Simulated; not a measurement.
## Mg5Pd: energy from the work of forces and stress

```
Mg Pd
1.0
     5.25894    0.00000    0.00000
    -2.62947    4.55438    0.00000
     0.00000    0.00000    4.82190
Mg Pd
5 1
Direct
  0.31303 0.00000 0.50000
  0.68697 0.68697 0.50000
  0.00000 0.31303 0.50000
  0.33333 0.66667 0.00000
  0.66667 0.33333 0.00000
  0.00000 0.00000 0.00000
```

Method: DFT PBEsol, scalar-relativistic, plane waves, PAW.

Settings: cutoff 420 eV, Γ-centred mesh 9×9×8 on the computed 6-atom cell, Gaussian smearing of 0.10 eV; no spin polarisation.

At the start the stress (GPa, compression positive, xx yy zz yz xz xy) is 0.28 0.28 -0.62 0.00 0.00 0.00 and the forces (eV/Å) are Mg1 (0.05, 0.00, 0.00); Mg2 (-0.03, -0.05, 0.00); Mg3 (-0.03, 0.05, 0.00); Mg4 (0.00, 0.00, 0.00); Mg5 (0.00, 0.00, 0.00); Pd6 (0.00, 0.00, 0.00). Each variant moves atoms by u and then strains the cell by ε, so an atom ends at (r + u)(1 + ε); shears are tensor components, each standing twice in ε. The starting volume is 115.49 Å³.

Variant 1: strain (xx yy zz yz xz xy, %) -1.20 -1.20 7.80 0.00 0.00 0.00, moves (Å) Mg1 (-0.212, 0.000, 0.000); Mg2 (0.106, 0.184, 0.000); Mg3 (0.106, -0.184, 0.000). There the stress is 4.41 4.41 -8.32 0.00 0.00 0.00 GPa and the forces (eV/Å) are Mg1 (2.98, 0.00, 0.00); Mg2 (-1.49, -2.58, 0.00); Mg3 (-1.49, 2.58, 0.00); Mg4 (0.00, 0.00, 0.00); Mg5 (0.00, 0.00, 0.00); Pd6 (0.00, 0.00, 0.00).

Variant 2: strain (xx yy zz yz xz xy, %) -2.44 -2.44 6.57 0.00 0.00 0.00, moves (Å) Mg1 (0.212, 0.000, 0.000); Mg2 (-0.106, -0.184, 0.000); Mg3 (-0.106, 0.184, 0.000). There the stress is 1.68 1.68 -3.70 0.00 0.00 0.00 GPa and the forces (eV/Å) are Mg1 (-1.03, 0.00, 0.00); Mg2 (0.51, 0.89, 0.00); Mg3 (0.51, -0.89, 0.00); Mg4 (0.00, 0.00, 0.00); Mg5 (0.00, 0.00, 0.00); Pd6 (0.00, 0.00, 0.00).

Variant 3: strain (xx yy zz yz xz xy, %) 0.51 0.51 3.51 0.00 0.00 0.00, moves (Å) Mg1 (0.212, 0.000, 0.000); Mg2 (-0.106, -0.184, 0.000); Mg3 (-0.106, 0.184, 0.000). There the stress is -1.69 -1.69 -2.45 0.00 0.00 0.00 GPa and the forces (eV/Å) are Mg1 (-1.00, 0.00, 0.00); Mg2 (0.50, 0.86, 0.00); Mg3 (0.50, -0.86, 0.00); Mg4 (0.00, 0.00, 0.00); Mg5 (0.00, 0.00, 0.00); Pd6 (0.00, 0.00, 0.00).

Task: Estimate each change of free energy from forces and stresses by the trapezoid rule along the path (r + tu)(1 + tε), t from 0 to 1, and compare with the computed change.

Result: The derivative of the energy along the path is −F·u(1 + tε) for the atoms and −V σ(1 + tε)⁻¹ : ε for the cell, with F, σ and V taken at t (σ positive in compression; 1 eV/Å³ = 160.2 GPa). Averaging t = 0 and t = 1 gives, in meV per atom:
```tsv
variant	work on atoms	work on cell	sum	computed
1	159.0	48.1	207.1	187.0
2	50.4	22.2	72.6	78.1
3	50.2	7.5	57.6	67.6
```

The rule is exact for a quadratic energy surface and overshoots a term ct³ by c/2, so the difference between the last two columns measures the net anharmonic part along the path (terms of opposite sign can cancel, and the finite basis adds a little): 7 to 15 % here.

Time and hardware: 4 timed runs behind this (PBEsol single point; inputs of 6 atoms) needed 30 to 49 s of wall time each, on one thread (processor not recorded). Launch command: `dft run input.yaml --threads 1 --pin off --max-ram 1331MiB --backend cpu --events-out ev --progress --plain --runs-dir out`. The program was a development build.
